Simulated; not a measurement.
ErAg:
```
ErAg
1.0
    3.59473     0.00000     0.00000
    0.00000     3.59473     0.00000
    0.00000     0.00000     3.59473
Er Ag
1 1
Direct
  0.50000   0.50000   0.50000
  0.00000   0.00000   0.00000
```
The run started spin-polarised and ended ferromagnetic.

Relaxed with r²SCAN.

Map the spin density (μB/Å³) on the plane through (0.500, 0.500, 0.500) spanned by u = [1, 0, 0] and v = [0, 1, 1] in lattice vectors, from r²SCAN in a plane-wave PAW code.

x is the fraction of u, y of v (the angle between them is 90°; rows are the nearest grid lines); atoms in the plane: Er at (0.00, 0.00), Ag at (0.50, 0.50).
```
|9730000000000000379|
|7620000000000000267|
|3210000000000000123|
|1000000000000000001|
|0000000000000000000|
|0000000000000000000|
|0000000000000000000|
|0000000000000000000|
|0000000000000000000|
|0000000000000000000|
|0000000000000000000|
|0000000000000000000|
|0000000000000000000|
|0000000000000000000|
|0000000000000000000|
|0000000000000000000|
|0000000000000000000|
|0000000000000000000|
|0000000000000000000|
|0000000000000000000|
|1000000000000000001|
|3210000000000000123|
|7620000000000000267|
|9730000000000000379|
```
Scale: ten equal steps from -0.007 (start of '0') to 7.95 (end of '9'), in the order '0123456789'; x runs from 0.000 to 1.00, y from 0.000 (bottom) to 1.00 (top).

The density is the valence pseudo-density with augmentation charge, so density, spin density and ELF within about 1 Å of a nucleus are not all-electron values. The whole visible peak at Er lies in this region: that the spin sits on Er is physical, but the peak's height and shape are not, since a true 4f density vanishes at the nucleus.

Space group Pm-3m (CsCl type). The first step of the workflow began from a Materials Project structure, measured or hypothetical; the Crystallography Open Database files this formula in space group No. 221, but the cells were not matched. Whether it is the stable phase at ambient conditions was not checked. Symmetry was held in the r²SCAN relaxation; its stability against distortions is not shown here. Magnetic state: ferromagnetic, the only order run, not a proven ground state. Caveat: open 4f shells can settle in a state that is not the lowest. Other orbital occupations within this spin state were not tried. No Hubbard U is applied. Spin–orbit coupling is left out wherever it is not named.

Potentials: the later of the program's two PAW sets.
